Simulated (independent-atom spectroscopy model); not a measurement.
**X-ray reflectivity of BN / Si**

Model calculation of the specular X-ray reflectivity by Parratt recursion with Névot-Croce roughness and Henke factors; no beam divergence or background; θ is the grazing angle of incidence, not 2θ. Photon energy 10000 eV; layers from the top.

| layer | density (g/cm³) | thickness (nm) | roughness of its top (nm) |
| --- | --- | --- | --- |
| BN | 2.09 | 40.4 | 0.46 |
| Si | 2.33 | substrate | 0.38 |

(θ (°), log₁₀ R): (0.070, 0.00), (0.090, 0.00), (0.110, 0.00), (0.130, 0.00), (0.150, 0.00), (0.170, -0.02), (0.190, -0.61), (0.210, -1.53), (0.230, -1.41), (0.250, -1.54), (0.270, -2.03), (0.290, -2.08), (0.310, -2.01), (0.330, -2.26), (0.350, -2.61), (0.370, -2.53), (0.390, -2.49), (0.410, -2.72), (0.430, -3.01), (0.450, -2.92), (0.470, -2.87), (0.490, -3.06), (0.510, -3.34), (0.530, -3.28), (0.550, -3.19), (0.570, -3.33), (0.590, -3.61), (0.610, -3.61), (0.630, -3.48), (0.650, -3.56), (0.670, -3.82), (0.690, -3.91), (0.710, -3.76), (0.730, -3.77), (0.750, -4.00), (0.770, -4.18), (0.790, -4.04), (0.810, -3.98), (0.830, -4.15), (0.850, -4.39), (0.870, -4.32), (0.890, -4.19), (0.910, -4.29), (0.930, -4.55), (0.950, -4.59), (0.970, -4.42), (0.990, -4.44), (1.010, -4.67), (1.030, -4.83), (1.050, -4.67), (1.070, -4.61), (1.090, -4.77), (1.110, -5.02), (1.130, -4.93), (1.150, -4.79), (1.170, -4.88), (1.190, -5.15), (1.210, -5.19), (1.230, -5.01), (1.250, -5.01)

The reflectivity stays below one half from 0.19° on. Away from its ends the grid shows 13 minima deeper than 0.02 in log₁₀ R, and log₁₀ R is -5.0 at 1.25°.
